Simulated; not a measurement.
input.yaml:

```yaml
crystal:
  lattice:
    - [3.3066860278, 1.0e-10, 0.0]
    - [-1.653343014, 2.8636741024, 0.0]
    - [0.0, 0.0, 5.9645636546]
  atoms:
    - { symbol: Pa, position: [0.3333333333, 0.6666666667, 0.2418413951], spin: 0.05 }
    - { symbol: Pa, position: [0.6666666667, 0.3333333333, 0.7581586049], spin: 0.05 }
    - { symbol: "N", position: [0.0, 0.0, 0.0] }
basis:
  ecutwfc: 420
  ecutrho_ratio: 4
kpoints:
  mp_grid: { grid: [12, 12, 6] }
hamiltonian:
  xc: pbesol
scf:
  occupations: { method: gaussian, width: 0.05 }
output:
  forces: true
  stress: true
  eigenvalues: true
  populations: true
magnetization:
  spin_polarized: true
relax:
  f_tol: 0.01
  max_steps: 40
  cell: { stress_tol: 0.1, fix: [volume] }
```

Launched as:
```sh
dft run input.yaml --threads 4 --pin off --max-ram 4096MiB --backend cpu --events-out ev --progress --plain --runs-dir out
```

The cell came from substitution into a structure type; whether the compound takes it is for experiment to say.

Q: Predict the main results.

A: Energy lowered by 0.0 meV/atom, pressure -0.2 GPa, gap on the mesh zero (metallic), no spin moment left (PBEsol, scalar-relativistic).

Q: About how long does the run take on 4 threads of Arm Neoverse V2, on a shared host, and how much memory does it need?

A: About 18 s, with a peak of 0.62 GiB.

Output, machine lines left out:

```
band count auto-derived: 34 (N_el = 31.0; filled up to band 16; 20 by the electrons, moments and atoms)
Pseudopotentials: kind: paw
Pseudopotential: Pa, paw, valence charge 13, recommended cutoff 420 eV (normal), Pa.paw
Pseudopotential: N, paw, valence charge 5, recommended cutoff 420 eV (normal), N.paw
Crystal: 3 atoms, lattice volume = 56.480 Å³
Basis set: ecut = 420 eV, 1123 PW (Γ), exchange–correlation on 48×48×80 points (8 copies of the dense FFT grid, shifted against one another)
Bands: 34, of which v1, the nominal top of the filled ones, is band 16 counted from 1 (15 counted from 0)
Symmetry: 12 space group operations
Space group: P-3m1 (ITA 164), of the structure as read, at distance tolerance 3.8e-5 Å
Magnetic group: BNS 164.85 (UNI 1315), of the structure as read, at distance tolerance 3.8e-5 Å
k-points: 100 of 864
Initial density: superposition of atomic densities (chi_scale 0.1, normalization cell, long waves kept (reshape's long-wave potential 0.12 eV rms))
Starting moments: Σ|m| = 0.1 μB on 2 of 3 sites
Initial wavefunctions: pseudopotential atomic-orbital guess
Functional: x = pbesol(κ = 0.804, μ = 0.12346), c = pbesol(β = 0.046)
```

```
SCF iter   1: F=—  HF=-27315.817112 eV  |F-HF|=—  |Δ(HF+E_count)|=         —  Δρ=7.41e-2 (↑7.41e-2 ↓4.08e-2)  dr2=3.95e0  dr2_m=1.47e0  M=0.317 μB ∫|m|=0.325 μB
Mixer restart at iter 1: flushing history
SCF iter   2: F=—  HF=-27315.254434 eV  |F-HF|=—  |Δ(HF+E_count)|=   5.63e-1  Δρ=5.28e-2 (↑5.28e-2 ↓2.85e-2)  dr2=2.07e0  dr2_m=7.42e-1  M=0.287 μB ∫|m|=0.292 μB
SCF iter   3: F=—  HF=-27314.618574 eV  |F-HF|=—  |Δ(HF+E_count)|=   6.36e-1  Δρ=4.31e-3 (↑3.19e-3 ↓4.31e-3)  dr2=3.89e-2  dr2_m=1.33e-3  M=0.118 μB ∫|m|=0.118 μB
SCF iter   4: F=—  HF=-27314.653402 eV  |F-HF|=—  |Δ(HF+E_count)|=   3.48e-2  Δρ=2.61e-3 (↑2.08e-3 ↓2.61e-3)  dr2=1.11e-2  dr2_m=2.78e-4  M=0.094 μB ∫|m|=0.095 μB
SCF iter   5: F=—  HF=-27314.708263 eV  |F-HF|=—  |Δ(HF+E_count)|=   5.49e-2  Δρ=1.86e-3 (↑1.55e-3 ↓1.86e-3)  dr2=7.71e-3  dr2_m=5.83e-5  M=0.055 μB ∫|m|=0.057 μB
SCF iter   6: F=—  HF=-27314.722010 eV  |F-HF|=—  |Δ(HF+E_count)|=   1.37e-2  Δρ=6.34e-4 (↑3.46e-4 ↓6.34e-4)  dr2=3.98e-4  dr2_m=7.89e-5  M=0.029 μB ∫|m|=0.030 μB
SCF iter   7: F=—  HF=-27314.722231 eV  |F-HF|=—  |Δ(HF+E_count)|=   2.21e-4  Δρ=1.62e-4 (↑1.62e-4 ↓1.17e-4)  dr2=3.23e-5  dr2_m=6.34e-6  M=0.018 μB ∫|m|=0.018 μB
SCF iter   8: F=—  HF=-27314.722246 eV  |F-HF|=—  |Δ(HF+E_count)|=   1.47e-5  Δρ=7.48e-5 (↑6.11e-5 ↓7.48e-5)  dr2=8.70e-7  dr2_m=2.24e-6  M=0.012 μB ∫|m|=0.012 μB
SCF iter   9: F=—  HF=-27314.722256 eV  |F-HF|=—  |Δ(HF+E_count)|=   1.01e-5  Δρ=3.67e-5 (↑3.67e-5 ↓3.31e-5)  dr2=3.95e-7  dr2_m=5.61e-7  M=0.006 μB ∫|m|=0.007 μB
...
SCF 1 converged in 12 iterations: F = -27314.722261 eV  dr2 = 4.02e-9
SCF 2 converged in 7 iterations: F = -27314.720970 eV  dr2 = 5.14e-8
SCF 3 converged in 9 iterations: F = -27314.722385 eV  dr2 = 4.66e-11
...
SCF iter   2: F=—  HF=-27314.722399 eV  |F-HF|=—  |Δ(HF+E_count)|=   7.76e-7  Δρ=7.77e-7 (↑7.77e-7 ↓7.74e-7)  dr2=5.41e-10  dr2_m=4.63e-13  M= 0.000 μB ∫|m|=0.000 μB
SCF iter   3: F=—  HF=-27314.722399 eV  |F-HF|=—  |Δ(HF+E_count)|=  8.73e-11  Δρ=4.29e-7 (↑4.29e-7 ↓4.29e-7)  dr2=5.16e-11  dr2_m=3.62e-13  M= 0.000 μB ∫|m|=0.000 μB
SCF iter   4: F=-27314.722399 eV  HF=-27314.722399 eV  |F-HF|=7.28e-12  |Δ(HF+E_count)|=  1.24e-10  Δρ=7.86e-8 (↑7.02e-8 ↓7.86e-8)  dr2=7.61e-12  dr2_m=1.63e-13  M= 0.000 μB ∫|m|=0.000 μB
SCF 4 converged in 4 iterations: F = -27314.722399 eV  dr2 = 7.61e-12
```

```
SCF converged after 4 iterations
Magnetization:  0.0000 μB (15.5000 up, 15.5000 down)
Absolute magnetization: 0.0000 μB (∫|ρ↑−ρ↓|, with the PAW one-centre terms)
Per-site moments (μB) at R_I (Å): [(0.00000, 0.98764), (0.00000, 0.98764), (0.00000, 0.98764)]
Free energy (F): -27314.722399 eV
E sigma→0 (E₀):  -27314.719910 eV
Entropy (-TS):   -0.004978 eV (-1.659 meV/atom)
Fermi energy:    19.092271 eV
--- Forces (eV/Å), atoms counted from 1 ---
  atom   1  Pa     0.00000000     0.00000000     0.00063576
  atom   2  Pa     0.00000000     0.00000000    -0.00063576
  atom   3  N      0.00000000     0.00000000     0.00000000
--- Stress (GPa, compression-positive) ---
       -0.188833       0.000000       0.000000
        0.000000      -0.188833       0.000000
        0.000000       0.000000      -0.165201
  P = ⅓ Tr σ = -0.1810 GPa (-1.810 kbar)
--- Relaxed structure (3 steps of the walk, 2 accepted, 1 SCFs on fresh bases) ---
  F+E_penalty+E_count = -27314.72239914 eV   max|allowed force component| = 6.358e-4 eV/Å   (the final SCF, on the basis selected at the relaxed cell)
  cell:  # Å, volume = 56.4801 Å³
    - [3.30809, 0.00000, 0.00000]
    - [-1.65404, 2.86489, 0.00000]
    - [0.00000, 0.00000, 5.95952]
  atoms:
    - { symbol: Pa, position: [0.33333, 0.66667, 0.24228] }
    - { symbol: Pa, position: [0.66667, 0.33333, 0.75772] }
    - { symbol: N, position: [0.00000, 0.00000, 0.00000] }
--- Löwdin populations: 3 sites ---
  site symbol       q [e]    m [muB]
     0     Pa     12.9004     0.0000
     1     Pa     12.9004     0.0000
     2      N      5.1368     0.0000
```

Absolute energies hang on the potentials; compare differences alone.

These numbers lack spin–orbit coupling. The starting moments died out; a magnetic state reached from other starts isn't excluded.
